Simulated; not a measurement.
# How far is this RbBi3 from the hull?

All numbers below come from DFT PBE, scalar-relativistic, plane waves, PAW. Settings: cutoff 420 eV, Γ-centred meshes spaced at most about 0.3 Å⁻¹, and about 0.25 Å⁻¹ or finer for metals (2π included), Gaussian smearing. No spin polarisation.

Formation energies are uncorrected and refer to the elements' standard structures at the same level.

These are static total energies at zero pressure. These runs have no spin–orbit coupling, which can matter for Bi.

The competitors are the elements and 4 reference phases of this chemical system (from databases or known types: Rb3Bi, Rb5Bi4, RbBi, RbBi2), relaxed at the same level; other known phases may be missing.

The candidate was reached from: 6-connected net of one element, guests in its cages.

```
Rb Bi
1.0
     6.86039    0.00000    0.00000
    -3.43020    5.94127    0.00000
     0.00000    0.00000    3.43703
Rb Bi
1 3
Cartesian
  0.0000 0.0000 1.7185
  3.4302 0.0000 0.0000
  1.7151 2.9706 0.0000
  -1.7151 2.9706 0.0000
```

Q: Is it stable, and against what?

A: Not stable. Its formation energy is -0.169 eV/atom. The lowest competing mixture at this composition is this:

| phase | space group | source | share of atoms | ΔE_f (eV/atom) |
| --- | --- | --- | --- | --- |
| Bi | - | element | 0.2500 | 0.000 |
| RbBi2 | Fd-3m (No. 227) | Materials Project | 0.7500 | -0.312 |

The mixture lies at -0.234 eV/atom, and the candidate lies 65 meV/atom above it. The candidate matches no cell in the subsets of the Crystallography Open Database and the Materials Project at hand. Checks: imaginary modes on a 1×1×2 q mesh (to 44i cm⁻¹). So it is a saddle point, neither stable nor metastable.
